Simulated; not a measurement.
FeS₂:
```
CELL_PARAMETERS angstrom
      5.42196     0.00000     0.00000
      0.00000     5.42196     0.00000
      0.00000     0.00000     5.42196
ATOMIC_POSITIONS crystal
  Fe 0.00000 0.00000 0.00000
  Fe 0.50000 0.00000 0.50000
  Fe 0.50000 0.50000 0.00000
  Fe 0.00000 0.50000 0.50000
  S  0.38849 0.38849 0.38849
  S  0.11151 0.61151 0.88849
  S  0.88849 0.11151 0.61151
  S  0.61151 0.88849 0.11151
  S  0.61151 0.61151 0.61151
  S  0.88849 0.38849 0.11151
  S  0.11151 0.88849 0.38849
  S  0.38849 0.11151 0.88849
```

Relaxed with HSE06. Special points in fractions of this cell's reciprocal vectors: Γ (0.000, 0.000, 0.000); X (0.000, 0.500, 0.000); M (0.500, 0.500, 0.000); R (0.500, 0.500, 0.500); X1 (0.500, 0.000, 0.000).

List the band energies nearest the valence-band maximum at these points for HSE06 (plane waves, PAW).

In eV from the valence-band maximum; about four levels below and three above (degenerate sets whole), none deeper than 8.9 eV; points with the same levels are listed once.

| k | below | above |
|---|---|---|
| Γ | -0.35 -0.04 -0.04 -0.04 | 2.69 3.90 3.90 3.90 |
| X | -0.17 -0.17 -0.06 -0.06 | 3.74 3.74 3.93 3.93 |
| M | -0.01 -0.01 -0.01 -0.01 | 3.94 3.94 3.94 3.94 |
| R | -0.54 -0.54 -0.54 -0.54 | 3.92 3.92 3.92 3.92 |

Space group Pa-3. Symmetry was held in the HSE06 relaxation. The workflow began spin-polarised and lost its moments. The hybrid was solved on a coarse mesh, the path and, where they were found, the r²SCAN edge points; its band edges are the extreme levels among these.

Potentials: the later of the program's two PAW sets.
